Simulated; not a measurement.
Problem. Monolayer W2CH2O2 (M2XT2 MXene (hcp sites)-type, P-3m1 in the vacuum cell, 7 atoms) is relaxed with DFT-r²SCAN+D4 with PAW potentials. What in-plane lattice and thickness result?

Solution. a = 2.942 Å; 7.37 Å between the outermost nuclei.

Electronic character: metallic. Work function: 2.52 eV. Gap with spin–orbit coupling: none. Bader charges: H +0.50, O -1.26, W +1.55, C -1.58 e.

The layer was typed in or built on a layer type; whether it exists free-standing was not checked. The r²SCAN+D4 relaxation kept the symmetry of its start; whether a distortion lowers the energy is not shown. The run is not spin-polarised. No Hubbard U is applied. Spin–orbit coupling is left out wherever it is not named.

Potentials: the later of the program's two PAW sets.
